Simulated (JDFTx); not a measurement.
| Quantity | Value |
|---|---|
| surface | Co(110) |
| bulk | Co, Fm-3m, lattice of mp-102 (not re-optimised) |
| slab | 5 atoms in 5 planes, (1×1), 4.7 Å between the outermost planes |
| in-plane cell | 3.513 × 2.484 Å, 8.73 Å² |
| cell height | 24.0 Å |
| sampling | 8×10×1 k mesh, Fermi smearing 0.004 Ha, spin-polarised from a ferromagnetic start |

This isn't the element's usual form at ambient conditions.

Adsorbate: CH on both faces at 1.00 monolayer, started bridge and relaxed in vacuum, keeping the symmetry of the start.

Level of theory: PBE, GBRV ultrasoft potentials, plane waves to 20/100 Ha; code: a modified build of JDFTx. The adsorption energy per CH is [E(slab + 2 CH) − E(slab)]/2 − (E(CH4) − 3/2 E(H2)), with the gas molecules relaxed at the same level and slab energies taken as (E + F)/2, the usual estimate of zero smearing. In reaction energies these potentials put H₂ about 0.03 eV too high against large-basis PBE. These are electronic energies without vibrational corrections. Reconstruction of the substrate beyond this cell is outside the model.

### Question
Predict the adsorption energy and the geometry, and the change of the work function.

### Answer
1.93 eV. C sits 0.49 Å above the highest substrate atom, bound to 1 Co at 1.84 Å; C–H is 1.10 Å. The work function goes from 4.43 to 3.15 eV. In linear PCM (GLSSA13), water, 1 M KCl, at zero charge, the adsorption energy is 1.93 eV and the potential of zero charge moves from -0.31 to -1.36 V vs SHE (4.44 V convention).
